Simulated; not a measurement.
Input:

Input:
```yaml
crystal:
  lattice:
    - [-1.9614924429, 1.9614924429, 5.0421022777]
    - [1.9614924429, -1.9614924429, 5.0421022777]
    - [1.9614924429, 1.9614924429, -5.0421022777]
  atoms:
    - { symbol: Y, position: [0.0, 0.0, 0.0] }
    - { symbol: Co, position: [0.75, 0.25, 0.5] }
    - { symbol: Co, position: [0.25, 0.75, 0.5] }
    - { symbol: Ge, position: [0.6284490169, 0.6284490169, 0.0] }
    - { symbol: Ge, position: [0.3715509831, 0.3715509831, 0.0] }
kpoints:
  mp_grid: { grid: [15, 15, 15] }
hamiltonian:
  xc: r2scan
  pseudopotentials: { kind: paw }
scf:
  occupations: { method: gaussian, width: 0.05 }
relax:
  f_tol: 0.01
  max_steps: 60
  cell: { stress_tol: 0.015 }
output: { eigenvalues: true }
```

Output (shortened):

```
basis.fft_grid_basis auto: the FFT boxes are laid along the combinations [[1, 0, 1], [0, 1, 1], [0, 0, 1]] of the cell's own vectors, 3.923, 3.923 and 5.755 Å …
Pseudopotential: Y, paw, valence charge 11
Pseudopotential: Co, paw, valence charge 17
Pseudopotential: Ge, paw, valence charge 14
Functional definition: r2SCAN
Crystal: 5 atoms, lattice volume = 77.597 Å³
Basis set: ecut = 500 eV, 2003 PW (Γ), FFT grids on a1+a3, a2+a3, a3, exchange–correlation on 120×120×180 points (64 copies of the dense FFT grid, shifted against one another)
Bands: 44, of which v1, the nominal top of the filled ones, is band 37 counted from 1 (36 counted from 0)
Symmetry: 16 space group operations
Space group: I4/mmm (ITA 139), of the structure as read, at distance tolerance 4.3e-5 Å
k-points: 288 of 3375
SCF iter   1: F=—  HF=-22731.281105 eV  |F-HF|=—  |Δ(HF+E_count)|=         —  Δρ=2.02e-2  dr2=2.79e-1  dr2_τ=9.03e-2  ethr=1.77e-3  ⟨swp⟩=6.1  Hψ=44114  notcnv=0  defer=34
preconditioner: auto → Kerker (q_TF=auto, 2.701 Å⁻¹)
SCF iter   2: F=—  HF=-22731.412223 eV  |F-HF|=—  |Δ(HF+E_count)|=   1.31e-1  Δρ=1.63e-2  dr2=1.25e-1  dr2_τ=1.83e-3  ethr=3.82e-4  ⟨swp⟩=2.1  Hψ=20450  notcnv=0  defer=559
SCF iter   3: F=—  HF=-22731.403059 eV  |F-HF|=—  |Δ(HF+E_count)|=   9.16e-3  Δρ=1.02e-2  dr2=8.53e-2  dr2_τ=3.27e-4  ethr=1.71e-4  ⟨swp⟩=2.1  Hψ=16959  notcnv=0  defer=559
SCF iter   4: F=—  HF=-22731.396530 eV  |F-HF|=—  |Δ(HF+E_count)|=   6.53e-3  Δρ=2.87e-3  dr2=1.00e-2  dr2_τ=4.40e-4  ethr=1.17e-4  ⟨swp⟩=2.0  Hψ=13737  notcnv=0  defer=559
SCF iter   5: F=—  HF=-22731.396154 eV  |F-HF|=—  |Δ(HF+E_count)|=   3.76e-4  Δρ=2.09e-3  dr2=2.87e-3  dr2_τ=3.93e-5  ethr=1.37e-5  ⟨swp⟩=2.4  Hψ=17074  notcnv=0  defer=553
SCF iter   6: F=—  HF=-22731.396106 eV  |F-HF|=—  |Δ(HF+E_count)|=   4.76e-5  Δρ=5.65e-4  dr2=4.24e-4  dr2_τ=6.68e-6  ethr=3.93e-6  ⟨swp⟩=2.1  Hψ=15693  notcnv=0  defer=544
SCF iter   7: F=—  HF=-22731.396112 eV  |F-HF|=—  |Δ(HF+E_count)|=   5.32e-6  Δρ=6.78e-4  dr2=3.22e-4  dr2_τ=3.89e-6  ethr=5.80e-7  ⟨swp⟩=1.9  Hψ=15196  notcnv=0  defer=544
SCF iter   8: F=—  HF=-22731.396100 eV  |F-HF|=—  |Δ(HF+E_count)|=   1.17e-5  Δρ=1.06e-4  dr2=6.62e-6  dr2_τ=9.66e-8  ethr=4.41e-7  ⟨swp⟩=2.0  Hψ=13990  notcnv=0  defer=544
SCF iter  10: F=-22731.396109 eV  HF=-22731.396109 eV  |F-HF|=6.02e-9  |Δ(HF+E_count)|=   1.88e-7  Δρ=5.27e-6  dr2=3.73e-8  dr2_τ=1.06e-9  ethr=1.37e-10  ⟨swp⟩=8.3  Hψ=57075  notcnv=0
SCF 1 converged in 10 iterations: F = -22731.396109 eV  dr2 = 3.73e-8
relax step   1: F+E_penalty+E_count = -22731.39610941 eV  Δ(F+E_penalty+E_count) = +0.000e0 eV  max|allowed force component| = 6.225e-3 eV/Å  Δτ_max = 0.0000 Å  P = -0.009 GPa  Ω = 77.597 Å³  (10 SCF iters, dr2 threshold 1.00e-7 eV, accepted)
Crystal: 5 atoms, lattice volume = 77.582 Å³
iter 1 solved again at ethr=1.01e-8 eV; its pass at ethr=3.10e-3 eV (dr2=7.40e-6 eV) is discarded
SCF iter   1: F=—  HF=-22731.396117 eV  |F-HF|=—  |Δ(HF+E_count)|=         —  Δρ=1.03e-4  dr2=7.84e-6  dr2_τ=7.56e-6  ethr=1.01e-8  ⟨swp⟩=2.0  Hψ=52287  notcnv=0
preconditioner: auto → Kerker (q_TF=auto, 2.701 Å⁻¹)
SCF iter   2: F=—  HF=-22731.396123 eV  |F-HF|=—  |Δ(HF+E_count)|=   6.27e-6  Δρ=1.50e-4  dr2=1.07e-5  dr2_τ=9.22e-8  ethr=1.01e-8  ⟨swp⟩=2.0  Hψ=22467  notcnv=0
SCF iter   3: F=—  HF=-22731.396124 eV  |F-HF|=—  |Δ(HF+E_count)|=   5.71e-7  Δρ=2.58e-5  dr2=5.50e-7  dr2_τ=1.08e-8  ethr=1.01e-8  ⟨swp⟩=2.0  Hψ=15361  notcnv=0
SCF iter   4: F=—  HF=-22731.396122 eV  |F-HF|=—  |Δ(HF+E_count)|=   1.42e-6  Δρ=7.54e-6  dr2=7.59e-8  dr2_τ=2.74e-9  ethr=7.54e-10  ⟨swp⟩=1.5  Hψ=13356  notcnv=0
SCF iter   5: F=—  HF=-22731.396122 eV  |F-HF|=—  |Δ(HF+E_count)|=   2.86e-9  Δρ=7.48e-6  dr2=3.29e-8  dr2_τ=6.15e-10  ethr=1.04e-10  ⟨swp⟩=2.2  Hψ=17089  notcnv=0
SCF iter   6: F=—  HF=-22731.396122 eV  |F-HF|=—  |Δ(HF+E_count)|=   1.17e-9  Δρ=3.00e-6  dr2=6.30e-9  dr2_τ=6.89e-11  ethr=4.51e-11  ⟨swp⟩=2.0  Hψ=15749  notcnv=0
SCF iter   7: F=—  HF=-22731.396122 eV  |F-HF|=—  |Δ(HF+E_count)|=  8.40e-10  Δρ=3.76e-6  dr2=8.95e-9  dr2_τ=1.35e-10  ethr=8.62e-12  ⟨swp⟩=1.0  Hψ=12672  notcnv=0
SCF iter   8: F=-22731.396122 eV  HF=-22731.396122 eV  |F-HF|=3.64e-11  |Δ(HF+E_count)|=  5.35e-10  Δρ=3.55e-7  dr2=8.73e-11  dr2_τ=1.32e-12  ethr=1.18e-12  ⟨swp⟩=3.2  Hψ=43415  notcnv=0
SCF 2 converged in 8 iterations: F = -22731.396122 eV  dr2 = 8.73e-11
relax step   2: F+E_penalty+E_count = -22731.39612216 eV  Δ(F+E_penalty+E_count) = -1.274e-5 eV  max|allowed force component| = 7.520e-4 eV/Å  Δτ_max = 0.0004 Å  P = +0.011 GPa  Ω = 77.582 Å³  energy of the carried Pulay correction = +8.749e-6 eV  (8 SCF …
Crystal: 5 atoms, lattice volume = 77.582 Å³
iter 1 solved again at ethr=4.02e-8 eV; its pass at ethr=3.10e-3 eV (dr2=2.94e-5 eV) is discarded
SCF iter   1: F=—  HF=-22731.396114 eV  |F-HF|=—  |Δ(HF+E_count)|=         —  Δρ=9.21e-7  dr2=2.93e-10  dr2_τ=2.71e-10  ethr=4.02e-8  ⟨swp⟩=4.0  Hψ=80643  notcnv=0
preconditioner: auto → Kerker (q_TF=auto, 2.701 Å⁻¹)
SCF iter   2: F=—  HF=-22731.396112 eV  |F-HF|=—  |Δ(HF+E_count)|=   2.15e-6  Δρ=2.29e-6  dr2=2.83e-9  dr2_τ=3.78e-11  ethr=1.00e-12  ⟨swp⟩=3.5  Hψ=33101  notcnv=0
SCF iter   3: F=—  HF=-22731.396112 eV  |F-HF|=—  |Δ(HF+E_count)|=  1.89e-10  Δρ=4.42e-7  dr2=5.66e-11  dr2_τ=2.13e-11  ethr=1.00e-12  ⟨swp⟩=2.0  Hψ=15802  notcnv=0
SCF iter   4: F=—  HF=-22731.396112 eV  |F-HF|=—  |Δ(HF+E_count)|=  5.09e-11  Δρ=3.03e-7  dr2=4.93e-11  dr2_τ=2.28e-12  ethr=1.00e-12  ⟨swp⟩=1.0  Hψ=12672  notcnv=0
SCF iter   5: F=—  HF=-22731.396112 eV  |F-HF|=—  |Δ(HF+E_count)|=  7.28e-12  Δρ=1.82e-7  dr2=2.00e-11  dr2_τ=4.17e-13  ethr=1.00e-12  ⟨swp⟩=1.0  Hψ=12672  notcnv=0
SCF iter   6: F=—  HF=-22731.396112 eV  |F-HF|=—  |Δ(HF+E_count)|=    0.00e0  Δρ=9.02e-8  dr2=5.13e-12  dr2_τ=4.93e-14  ethr=1.00e-12  ⟨swp⟩=1.0  Hψ=12672  notcnv=0
SCF iter   7: F=-22731.396112 eV  HF=-22731.396112 eV  |F-HF|=3.64e-12  |Δ(HF+E_count)|=    0.00e0  Δρ=6.37e-8  dr2=2.90e-12  dr2_τ=9.00e-14  ethr=1.00e-12  ⟨swp⟩=4.4  Hψ=43572  notcnv=0
SCF 3 converged in 7 iterations: F = -22731.396112 eV  dr2 = 2.90e-12
relax step   3: F+E_penalty+E_count = -22731.39611203 eV  Δ(F+E_penalty+E_count) = +1.012e-5 eV  max|allowed force component| = 7.502e-4 eV/Å  Δτ_max = 0.0000 Å  P = +0.011 GPa  Ω = 77.582 Å³  stress off target by 1.18e-2 GPa  SCF on the basis re-selected at …
basis re-selected at this cell: Δ(F+E_penalty+E_count) = +1.012e-5 eV, ΔP =  0.000 GPa vs the last step
the relaxation is at rest under the 16 symmetry operations that the run kept from its start: a minimum is not shown …
SCF converged after 7 iterations
Stability not checked: this state was not tested for a lower state beside it, because too few of the mixer's solves of this state at the end of the SCF gave a …
Free energy (F): -22731.396112 eV
Harris-Foulkes:  -22731.396112 eV  (|F-HF|=3.64e-12)
Internal energy: -22731.393560 eV  (E = F + TS)
E sigma→0 (E₀):  -22731.394836 eV
Entropy (-TS):   -0.002552 eV (-0.510 meV/atom)
Fermi energy:    14.800775 eV
--- Per-component energies (eV) ---
  E_band       = -863.368451
  E_kinetic    = 1445.716716
  E_local      = -12365.356256  (includes V_loc(G=0)·N_el)
  E_nonlocal   = 1809.560317
  E_hartree    = 5373.994657
  E_xc         = -625.795978
  E_vxc        = -824.303945  (∫ρ·V_xc dr)
  E_paw        = -9963.176514  (= ΣΔE_a)
  E_vpaw       = -1726.674607  (= ΣTr[D̂ρ^β])
  E_aug_tail   = 0.000106  (compensation charges beyond the density's cutoff)
  E_vtau       = 49.699722  (kinetic-family band-sum trace: ∫τ·v_τ [+ j·A + Jᵃ·Aᵃ] dr)
  E_ewald      = -8403.420713
  E_core_change = -2.915897  (= ΣΔE_core)
  E_smearing   = -0.002552  (= −TS)
  E_closure    = 0.000000  (closes the sum)
  Σ components = -22731.396112   (vs F -22731.396112, Δ=0.00e0)
  [band-id]    e_kinetic+e_local+e_nonlocal+2·e_hartree+e_vxc+e_vpaw+e_augmentation_tail+e_vtau = -863.368630   (vs E_band -863.368451, Δ=-1.79e-4)
--- Forces (eV/Å), atoms counted from 1 ---
  atom   1  Y      0.00000000     0.00000000     0.00000000
  atom   2  Co     0.00000000     0.00000000     0.00000000
  atom   3  Co     0.00000000     0.00000000     0.00000000
  atom   4  Ge     0.00000000     0.00000000    -0.00075023
  atom   5  Ge     0.00000000     0.00000000     0.00075023
  max |Σ_I F_I| component: 3.56e-17 eV/Å
--- Stress (GPa, compression-positive) ---
        0.011796       0.000000       0.000000
        0.000000       0.011796       0.000000
        0.000000       0.000000       0.010213
  P = ⅓ Tr σ = 0.0113 GPa (0.113 kbar)
--- Band table (eV; the first three rows and the last of 288) ---
  k-point 0: bands = ["-83.5036", "-83.4946", "-45.4483", "-45.4483", "-45.3947", "-45.3947", "-45.2416", "-45.2300", "-29.3357", "-10.1910", "-10.1445", "-10.1445", "-10.0774", "-10.0774", "-10.0718", "-10.0685", "-10.0557", "-10.0413", "-10.0374", …
  k-point 1: bands = ["-83.5034", "-83.4948", "-45.4485", "-45.4457", "-45.3973", "-45.3944", "-45.2413", "-45.2302", "-29.3349", "-10.1910", "-10.1451", "-10.1438", "-10.0777", "-10.0773", "-10.0714", "-10.0678", "-10.0572", "-10.0404", "-10.0375", …
  k-point 2: bands = ["-83.5028", "-83.4953", "-45.4493", "-45.4386", "-45.4046", "-45.3938", "-45.2406", "-45.2309", "-29.3329", "-10.1909", "-10.1466", "-10.1423", "-10.0788", "-10.0770", "-10.0705", "-10.0660", "-10.0611", "-10.0412", "-10.0354", …
  k-point 287: bands = ["-83.5035", "-83.4947", "-45.4477", "-45.4477", "-45.3953", "-45.3952", "-45.2414", "-45.2301", "-29.3350", "-10.1952", "-10.1515", "-10.1513", "-10.0780", "-10.0696", "-10.0694", "-10.0619", "-10.0475", "-10.0466", "-10.0313", …
--- Relaxed structure (2 steps of the walk, 2 accepted, 1 SCFs on fresh bases) ---
  F+E_penalty+E_count = -22731.39611203 eV   max|allowed force component| = 7.502e-4 eV/Å   (the final SCF, on the basis selected at the relaxed cell)
  cell:  # Å, volume = 77.5820 Å³
    - [-1.9611878132019518, 1.9611878132019518, 5.042693297117161]
    - [1.9611878132019518, -1.9611878132019518, 5.042693297117161]
    - [1.9611878132019518, 1.9611878132019518, -5.042693297117161]
  atoms:
    - { symbol: Y, position: [0.0, 0.0, 0.0] }
    - { symbol: Co, position: [0.75, 0.25, 0.49999999999999994] }
    - { symbol: Co, position: [0.25, 0.75, 0.49999999999999994] }
    - { symbol: Ge, position: [0.6284075841230389, 0.6284075841230389, 0.0] }
    - { symbol: Ge, position: [0.371592415876961, 0.371592415876961, 0.0] }
```

Cost: around 7 core-minutes (rough) on shared cores.

The first step of the workflow began from a Materials Project structure, measured or hypothetical; the Crystallography Open Database copy checked does not list it. Whether it is the stable phase at ambient conditions was not checked. Symmetry was held in the r²SCAN relaxation; whether a distortion lowers the energy is not shown. No spin polarisation was allowed. Spin–orbit coupling is left out wherever it is not named.

Potentials: the later of the program's two PAW sets.

The program is a plane-wave DFT code.
